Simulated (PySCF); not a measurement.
## What different calculations give for the cation FGe⁺ (charge +1, singlet; connectivity [F][Ge])

| quantity | value | level | conditions |
|---|---|---|---|
| highest occupied level | -17.67 eV | B3LYP/def2-TZVPD, PySCF | [1] |
| highest occupied level | -18.89 eV | M06-2X/def2-TZVPD, PySCF | [2] |
| highest occupied level | -16.50 eV | PBE/def2-TZVPD, PySCF | [2] |
| highest occupied level | -17.80 eV | PBE0/def2-TZVPD, PySCF | [2] |
| highest occupied level | -16.85 eV | r2SCAN/def2-TZVPD, PySCF | [1] |
| mean static polarisability | 19.6 bohr³ | B3LYP/def2-TZVPD, PySCF | [1] |
| mean static polarisability | 20.1 bohr³ | M06-2X/def2-TZVPD, PySCF | [2] |
| mean static polarisability | 19.9 bohr³ | PBE/def2-TZVPD, PySCF | [2] |
| mean static polarisability | 19.6 bohr³ | PBE0/def2-TZVPD, PySCF | [2] |
| mean static polarisability | 19.8 bohr³ | r2SCAN/def2-TZVPD, PySCF | [1] |
| orbital gap | 7.39 eV | B3LYP/def2-TZVPD, PySCF | [1] |
| orbital gap | 10.04 eV | M06-2X/def2-TZVPD, PySCF | [2] |
| orbital gap | 5.71 eV | PBE/def2-TZVPD, PySCF | [2] |
| orbital gap | 7.91 eV | PBE0/def2-TZVPD, PySCF | [2] |
| orbital gap | 6.13 eV | r2SCAN/def2-TZVPD, PySCF | [1] |

[1] gas phase, geometry PBE-D3(BJ)/def2-TZVPD. [2] gas phase, geometry PBE0-D3(BJ)/def2-TZVPD.

Levels differ between rows, so values are not all on one footing.
